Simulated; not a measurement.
Values for one crystal, relaxed and computed with PBEsol (plane waves, PAW); other levels are named.

* **Volume per atom**: 13.19 Å³
* **Electronic character**: metallic (no gap)
* **Density of states at the Fermi level**: 1.1 states/eV per atom (mean over ±0.08 eV)
* **Pressure derivative B′**: 5.0
* **Zone-centre stability**: no imaginary mode at Γ
* **Highest zone-centre frequency**: 801 cm⁻¹
* **Formation energy from the elements (no fitted shifts)**: -291 meV/atom

**Question.** Which compound is it?
A. ScPtN2, R-3m (Sc on 3b, Pt on 3a, N on 6c)
B. Sc3InN, anti-perovskite
C. Mn4N, Pm-3m (Mn on 1a, Mn on 3c, N on 1b)
D. BPt, NiAs type

**Answer.** A, ScPtN2, R-3m (Sc on 3b, Pt on 3a, N on 6c)

The start of the workflow was typed in or built on a structure type; neither database checked (COD, Materials Project) lists it. Its standing as an ambient phase is unchecked. The cell was relaxed with PBEsol under the symmetry of its start. The run is not spin-polarised. With an odd number of electrons in the cell and no spin polarisation, the count alone makes it a metal. As this level gives no gap, phonon frequencies hold no LO–TO term and depend on the k-mesh and smearing (Fermi–Dirac, 0.1 eV here). The references are the lowest solids computed at this level, not always the standard phases (solids in place of the gases). Spin–orbit coupling is left out wherever it is not named.

Potentials: the later of the program's two PAW sets.
